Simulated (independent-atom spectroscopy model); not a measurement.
RhS₂: ion backscattering

Material: RhS₂, density 6.421 g/cm³ (from a cell in the Crystallography Open Database). Simulated ion backscattering from a thin film (Rutherford cross sections with L'Ecuyer screening, mean atomic weights, no energy loss or resonances); ideal resolution, and atoms about as light as the ion give no peak.

Conditions: 0.3 MeV ¹H ions, scattering angle 160°.

```csv
energy (keV),assignment,relative intensity,kinematic factor,cross section (b/sr)
265.6,S,25.7,0.8852,3.89
288.8,Rh,100.0,0.9627,30.2
```
